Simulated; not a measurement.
## Relaxing an invented TePbF₄ structure

Computed with an electronic-structure code, DFT PBE+D3(BJ), scalar-relativistic, plane waves, PAW. Cutoff 420 eV, Gaussian smearing, Γ-centred meshes. Cell and atoms relax first on a coarse mesh and then on a finer one. In between, the cell is made exact in the group found at 0.06 Å. In metals the finer mesh still leaves noise of several meV/atom or more. The steps can't lower the symmetry of their start. No spin polarisation.

The guess for TePbF₄ was made by a generator: two kinds of sheet stacked in turn (P4/mmm, No. 123) (elements of the layers in order: PbF4 (ErF4 type), Te (Te type)).

```yaml
crystal:
  lattice:
    - [3.11007, 0.00000, 0.00000]
    - [0.00000, 3.11007, 0.00000]
    - [0.00000, 0.00000, 8.99538]
  atoms:
    - { symbol: Te, position: [0.00000, 0.00000, 0.50000] }
    - { symbol: Pb, position: [0.50000, 0.50000, 0.00000] }
    - { symbol: F, position: [0.50000, 0.00000, 0.11480] }
    - { symbol: F, position: [0.00000, 0.50000, 0.88520] }
    - { symbol: F, position: [0.50000, 0.00000, 0.88520] }
    - { symbol: F, position: [0.00000, 0.50000, 0.11480] }
```

The zero of energy is the elements' standard structures at the same level (F₂ as a molecule); no fitted shifts are applied.

Question: Where does the relaxation end?

Answer: The symmetry stays P4/mmm (No. 123). The volume per atom grows by 18.2 %, from 14.5 to 17.1 Å³. The shortest distance goes from 1.87 Å (Pb–F) to 2.54 Å (Pb–F). The ratio c/a of the conventional cell changes by a factor of 0.57. The energy falls by about 1.8 eV/atom (the start's value is from the coarse mesh). The end is written in a standard setting, so origin, axes and order of atoms can differ from the start's. Conventional cell: a = 3.956 Å, c = 6.575 Å. Te is surrounded by 8 F at 2.60 Å; Pb is surrounded by 8 F at 2.54 Å; F has 2 Pb at 2.54 Å, 2 Te at 2.60 Å and 4 F at 2.80 Å.

```yaml
crystal:
  lattice:
    - [3.95565, 0.00000, 0.00000]
    - [0.00000, 3.95565, 0.00000]
    - [0.00000, 0.00000, 6.57504]
  atoms:
    - { symbol: Te, position: [0.00000, 0.00000, 0.50000] }
    - { symbol: Pb, position: [0.50000, 0.50000, 0.00000] }
    - { symbol: F, position: [0.50000, 0.00000, 0.24226] }
    - { symbol: F, position: [0.00000, 0.50000, 0.75774] }
    - { symbol: F, position: [0.50000, 0.00000, 0.75774] }
    - { symbol: F, position: [0.00000, 0.50000, 0.24226] }
```

Question: How does it come out in energy, and is it a metal?

Answer:

* Formation energy: −1.56 eV/atom
* Gap on the 10×10×6 mesh of the 6-atom cell: 0 eV (a metal)

A negative formation energy is needed for stability but isn't enough: competing phases decide.

The last run used Gaussian smearing of 0.10 eV. These runs have no spin–orbit coupling, which can matter for Pb and Te. Symmetry constrained the relaxation, so the result can be a saddle point. In all, the 4 runs took 3.7 min on 1 thread of Arm Neoverse V1, on a shared host.
